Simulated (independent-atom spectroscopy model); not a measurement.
# Simulated characterisation of LaP₁₂Ru₄

Density 5.761 g/cm³ (from a DFT-relaxed cell); formula mass 915 g/mol; mass fractions La 15.2 %, P 40.6 %, Ru 44.2 %.

**Electron mean free paths.** Calculated: TPP-2M for λ, Dirac partial waves of free atoms for elastic scattering, and the effective attenuation length L = λ(1 − 0.738 ω), ω being the single-scattering albedo. The TPP-2M gap parameter is set to 0, which shortens the paths if the solid is an insulator. Both formulas are extrapolated above 2 keV.

TPP-2M valence count per formula unit: 101; free-electron plasmon energy 23.0 eV.

| energy (eV) | inelastic λ (nm) | elastic (nm) | transport (nm) | albedo | attenuation length (nm) |
| --- | --- | --- | --- | --- | --- |
| 100 | 0.493 | 0.232 | 0.626 | 0.441 | 0.333 |
| 235 | 0.706 | 0.377 | 1.25 | 0.362 | 0.518 |
| 500 | 1.14 | 0.571 | 2.62 | 0.303 | 0.884 |
| 1000 | 1.88 | 0.854 | 5.99 | 0.239 | 1.55 |
| 1400 | 2.44 | 1.05 | 9.33 | 0.207 | 2.07 |
| 2000 | 3.23 | 1.32 | 15.2 | 0.175 | 2.81 |
| 5270 | 7.11 | 2.55 | 63.5 | 0.101 | 6.58 |
| 8000 | 10.1 | 3.46 | 122 | 0.076 | 9.52 |

**Electron-excited X-ray lines.** Calculated thin-foil intensities (RBEB ionisation, xraylib yields and rates) for an ideal detector. Only a fixed set of main lines is modelled (Kα, Kβ; from Sc Lℓ, Lη, Lα, Lβ1-4,6,15, Lγ1-3; from Gd Mα and Mβ, which are rough), and Siegbahn partners within 80 eV are merged at their weighted mean. Lines under 0.5 % are left out.

Conditions: 200 keV beam, spectrum up to 10 keV.

```
energy (keV)  assignment  relative intensity
       2.010     P Kα1,2               100.0
       2.136     P Kβ1,3                 4.4
       2.253       Ru Lℓ                 1.5
       2.558    Ru Lα1,2                40.1
       2.683      Ru Lβ1                14.5
       2.755    Ru Lβ3,4                 3.3
       2.836   Ru Lβ2,15                 2.2
       2.965      Ru Lγ1                0.82
       3.181    Ru Lγ2,3                0.56
       4.649    La Lα1,2                 8.7
       5.042      La Lβ1                 3.8
       5.062      La Lβ4                0.59
       5.143      La Lβ3                0.90
       5.384   La Lβ2,15                 1.4
       5.792      La Lγ1                0.64
```

**X-ray fluorescence.** Simulated primary fluorescence of a thick homogeneous sample (Sherman equation, xraylib cascade cross sections); no secondary enhancement or detector response. Only a fixed set of main lines is modelled (Kα, Kβ; from Sc Lℓ, Lη, Lα, Lβ1-4,6,15, Lγ1-3; from Gd Mα and Mβ, which are rough), and Siegbahn partners within 80 eV are merged at their weighted mean. Lines under 1 keV or 0.3 % are left out.

Conditions: 8.048 keV photons, incidence 45°, take-off 45° from the surface.

| energy (keV) | assignment | relative intensity | depth (μm) |
| --- | --- | --- | --- |
| 2.010 | P Kα1,2 | 47.7 | 1.1 |
| 2.136 | P Kβ1,3 | 2.4 | 1.2 |
| 2.253 | Ru Lℓ | 1.1 | 0.72 |
| 2.382 | Ru Lη | 0.41 | 0.81 |
| 2.558 | Ru Lα1,2 | 40.1 | 0.94 |
| 2.683 | Ru Lβ1 | 17.3 | 1.0 |
| 2.755 | Ru Lβ3,4 | 5.8 | 1.1 |
| 2.763 | Ru Lβ6 | 0.32 | 1.1 |
| 2.836 | Ru Lβ2,15 | 2.7 | 1.2 |
| 2.965 | Ru Lγ1 | 0.81 | 0.87 |
| 3.181 | Ru Lγ2,3 | 0.76 | 0.86 |
| 4.121 | La Lℓ | 3.0 | 1.4 |
| 4.529 | La Lη | 1.4 | 1.7 |
| 4.649 | La Lα1,2 | 100.0 | 1.8 |
| 5.042 | La Lβ1 | 63.9 | 2.1 |
| 5.062 | La Lβ4 | 7.9 | 2.1 |
| 5.143 | La Lβ3 | 12.5 | 2.2 |
| 5.212 | La Lβ6 | 1.1 | 2.3 |
| 5.384 | La Lβ2,15 | 21.6 | 2.4 |
| 5.792 | La Lγ1 | 12.3 | 2.5 |
| 6.069 | La Lγ2,3 | 5.5 | 2.5 |

The depth is the 1/e sampling depth of each line in this geometry.

**Photoelectron survey.** Peak areas are calculated for a homogeneous solid (computed cross sections, dipole angular factors, TPP-2M paths, tabulated binding energies of the elements, no chemical shifts). The TPP-2M gap parameter is set to 0, which shortens the paths if the solid is an insulator. The tabulated P 2p energy lies about 5 eV above that of elemental phosphorus, near the values of phosphates. At this photon energy non-dipole terms are ignored and TPP-2M is extrapolated. Listed are full shells bound by more than 14 eV, with kinetic energy above 150 eV and area above 1 % of the strongest (a doublet is listed only if both partners pass the cuts on binding and kinetic energy, and then whole if its stronger partner passes 1 %); Auger lines and the 2s levels of N, O and F are left out, and shallow levels are bands in real solids.

Conditions: photon energy 9251.7 eV, 54.7° between source and analyser.

| binding energy (eV) | assignment | relative intensity |
| --- | --- | --- |
| 43.2 | Ru 4p3/2 | 2.8 |
| 46.3 | Ru 4p1/2 | 1.6 |
| 75.0 | Ru 4s | 3.4 |
| 189.3 | P 2s | 8.1 |
| 196.0 | La 4p3/2 | 3.0 |
| 205.8 | La 4p1/2 | 1.7 |
| 274.7 | La 4s | 2.3 |
| 280.0 | Ru 3d5/2 | 2.8 |
| 284.2 | Ru 3d3/2 | 2.0 |
| 461.5 | Ru 3p3/2 | 17.6 |
| 483.3 | Ru 3p1/2 | 10.0 |
| 586.1 | Ru 3s | 17.7 |
| 836.0 | La 3d5/2 | 4.3 |
| 853.0 | La 3d3/2 | 3.1 |
| 1128.0 | La 3p3/2 | 13.0 |
| 1209.0 | La 3p1/2 | 7.6 |
| 1362.0 | La 3s | 8.6 |
| 2145.5 | P 1s | 100.0 |
| 2838.0 | Ru 2p3/2 | 87.2 |
| 2967.0 | Ru 2p1/2 | 49.4 |
| 3224.0 | Ru 2s | 70.5 |
| 5483.0 | La 2p3/2 | 43.1 |
| 5891.0 | La 2p1/2 | 23.3 |
| 6266.0 | La 2s | 17.4 |
